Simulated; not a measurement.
Mg2SnO4:
```cif
data_Mg16O32Sn8
_chemical_formula_sum 'Mg16 Sn8 O32'
_space_group_name_H-M_alt 'Fd-3m :1'
_space_group_IT_number 227
_space_group_name_Hall 'F 4d 2 3 -1d'
_cell_length_a 8.58371
_cell_length_b 8.58371
_cell_length_c 8.58371
_cell_angle_alpha 90.000
_cell_angle_beta 90.000
_cell_angle_gamma 90.000
loop_
_atom_site_label
_atom_site_type_symbol
_atom_site_symmetry_multiplicity
_atom_site_Wyckoff_symbol
_atom_site_fract_x
_atom_site_fract_y
_atom_site_fract_z
_atom_site_occupancy
Mg1 Mg 16 c 0.12500 0.12500 0.12500 1
Sn1 Sn 8 b 0.50000 0.50000 0.50000 1
O1 O 32 e 0.36725 0.36725 0.36725 1
```
(The calculation used a cell of 14 atoms; values per cell refer to that cell.)

Relaxed with PBEsol. Independent-particle spectrum: no excitons, no local fields, no scissors shift; 0.1 eV broadening; ε₁ of the summed bands alone.

Task: Tabulate the dielectric function from DFT-PBEsol with PAW potentials.

Result: 

```csv
E (eV),ε₁ xx,ε₂ xx
0.0,3.98,0.00
0.4,4.00,0.00
0.8,4.05,0.00
1.2,4.16,0.00
1.6,4.35,0.00
2.0,4.96,0.17
2.4,4.75,1.00
2.8,4.47,1.22
3.2,4.29,1.33
3.6,4.19,1.42
4.0,4.17,1.58
4.4,4.04,1.61
4.8,3.86,1.78
5.2,4.39,3.03
5.6,3.27,1.93
6.0,2.40,2.78
6.4,2.45,0.91
6.8,3.63,0.96
7.2,4.58,1.17
7.6,2.98,2.37
8.0,4.37,1.71
8.4,4.76,3.87
8.8,3.58,5.40
9.2,1.54,3.66
9.6,1.44,3.95
10.0,1.10,3.25
10.4,1.24,2.65
10.8,1.39,2.68
11.2,1.14,2.28
11.6,1.81,2.25
12.0,2.13,3.40
```

Task: From ε at 3.0 eV (xx: 4.37 + 1.28i), find n, k, the normal reflectivity and the absorption coefficient.

Result: n = 2.11, k = 0.303, R = 14 %, α = 2kE/ħc = 92000 cm⁻¹.

With all bands, ε∞ without local fields is 4.19. DFPT, with local fields, gives 3.91.

The cell is a constructed one: a structure type filled with these elements; the Crystallography Open Database copy checked does not list it. Whether it is the stable phase at ambient conditions was not checked. The cell was relaxed with PBEsol under the symmetry of its start; its stability against distortions is not shown here. Spin–orbit coupling is left out wherever it is not named.

Potentials: the earlier of the program's two PAW sets. The files were generated under PBE; for other functionals the program regenerates the frozen cores, and for LDA and PBEsol the local potential too.
